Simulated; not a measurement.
Polymorphs of SnTe, each relaxed with plane-wave PAW r²SCAN:

A: rock salt (Fm-3m)
a = b = c = 6.3742 Å, α = β = γ = 90.00°

| atom | site | symmetry | x | y | z |
|---|---|---|---|---|---|
| Sn | 4a | m-3m | 0.0000 | 0.0000 | 0.0000 |
| Te | 4b | m-3m | 0.5000 | 0.5000 | 0.5000 |

B: R3m
a = b = 4.490 Å, c = 11.322 Å, α = β = 90.00°, γ = 120.00°

| atom | site | symmetry | x | y | z |
|---|---|---|---|---|---|
| Sn | 3a | 3m | 0.0000 | 0.0000 | 0.2386 |
| Te | 3a | 3m | 0.0000 | 0.0000 | 0.7614 |

Task: Put the candidates in order of energy per atom at 0 K, lowest first, for r²SCAN.

Result: B (+0 meV/atom), A (+5 meV/atom)

Task: Give each one's gap.

Result: A 0.14 eV; B 0.41 eV.

Constructed cells (a structure type filled with these elements, in neither database checked): B. Not the usual ambient phase: B. All cells were relaxed under the symmetry of their starts (and spin orders); stability against distortions was not tested throughout. Spin–orbit coupling is left out wherever it is not named.

Energies hold the estimated change up to a 700 eV cutoff; steps of a few meV lie near the error of the meshes.

Potentials: the later of the program's two PAW sets.
